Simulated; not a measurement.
Problem. Each is relaxed and computed with plane-wave PAW PBEsol. Which is the only metal?
A. BaTbO3, cubic perovskite
B. LaAsO3, P2_1/m (La on 2e, As on 2e, O on 2e, O on 4f)
C. TbAs, rock salt
D. BAs, P6_222 (B on 3d, As on 3c)

Solution. C, TbAs, rock salt. TbAs: metal; LaAsO3: gap 2.61 eV; BAs: gap 0.31 eV (indirect); BaTbO3: gap 1.11 eV (direct). Caveat: open 4f shells can settle in a state that is not the lowest. Spin orders computed, not proven ground states: TbAs, rock salt ferromagnetic; BaTbO3, cubic perovskite antiferromagnetic. Constructed cells (a structure type filled with these elements, in neither database checked): BAs, P6_222 (B on 3d, As on 3c). Not the usual ambient phase: BAs, P6_222 (B on 3d, As on 3c). Standing as an ambient phase not checked: TbAs, rock salt; LaAsO3, P2_1/m (La on 2e, As on 2e, O on 2e, O on 4f); BaTbO3, cubic perovskite. All cells were relaxed under the symmetry of their starts (and spin orders); stability against distortions was not tested throughout. No Hubbard U is applied. Spin–orbit coupling is left out wherever it is not named.

Potentials: the later of the program's two PAW sets.
